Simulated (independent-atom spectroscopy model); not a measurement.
# X-ray reflectivity of Ru / Nb / Al₂O₃ / Si

Model calculation of the specular X-ray reflectivity by Parratt recursion with Névot-Croce roughness and Henke factors; no beam divergence or background; θ is the grazing angle of incidence, not 2θ. Photon energy 10000 eV; layers from the top.

| layer | density (g/cm³) | thickness (nm) | roughness of its top (nm) |
| --- | --- | --- | --- |
| Ru | 11.05 | 2.35 | 0.78 |
| Nb | 7.67 | 18.3 | 0.43 |
| Al₂O₃ | 3.93 | 11.2 | 0.9 |
| Si | 2.33 | substrate | 0.34 |

```
θ (°)  log₁₀ R
 0.07    -0.01
 0.09    -0.01
 0.11    -0.02
 0.13    -0.02
 0.15    -0.02
 0.17    -0.03
 0.19    -0.03
 0.21    -0.04
 0.23    -0.05
 0.25    -0.06
 0.27    -0.08
 0.29    -0.13
 0.31    -0.26
 0.33    -0.60
 0.35    -1.19
 0.37    -0.90
 0.39    -0.83
 0.41    -1.03
 0.43    -1.46
 0.45    -1.66
 0.47    -1.50
 0.49    -1.47
 0.51    -1.55
 0.53    -1.64
 0.55    -1.71
 0.57    -1.83
 0.59    -2.05
 0.61    -2.25
 0.63    -2.15
 0.65    -1.99
 0.67    -1.97
 0.69    -2.10
 0.71    -2.37
 0.73    -2.62
 0.75    -2.60
 0.77    -2.51
 0.79    -2.53
 0.81    -2.63
 0.83    -2.73
 0.85    -2.74
```

The reflectivity stays below one half from 0.33° on. Away from its ends the grid shows 4 minima deeper than 0.02 in log₁₀ R, and log₁₀ R is -2.7 at 0.85°.
